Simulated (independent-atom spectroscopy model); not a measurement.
# CaGa₂: microprobe k-ratios

Material: CaGa₂, density 4.72 g/cm³ (from a DFT-relaxed cell). Simulated microprobe data: single-scattering Monte Carlo (8000 tracks, Dirac elastic cross sections, Joy-Luo stopping), k-ratios against notional pure-element standards, absorption on the way out, no fluorescence or Coster-Kronig feeding. H to Be give no line.

Beam 10 keV at normal incidence, take-off angle 52.5°.

```
 line  mass share (%)  k-ratio  k / mass fraction  escaping fraction  mean depth (nm)
Ca Kα            22.3    0.249               1.12               0.96              150
Ga Lα            77.7    0.712               0.92               0.81              190
```

Run: 0.44 s of CPU time on 1 thread of Intel(R) Xeon(R) Processor @ 2.60GHz (shared host), peak memory 0.87 GiB. The time includes the standards where they had not yet been cached.
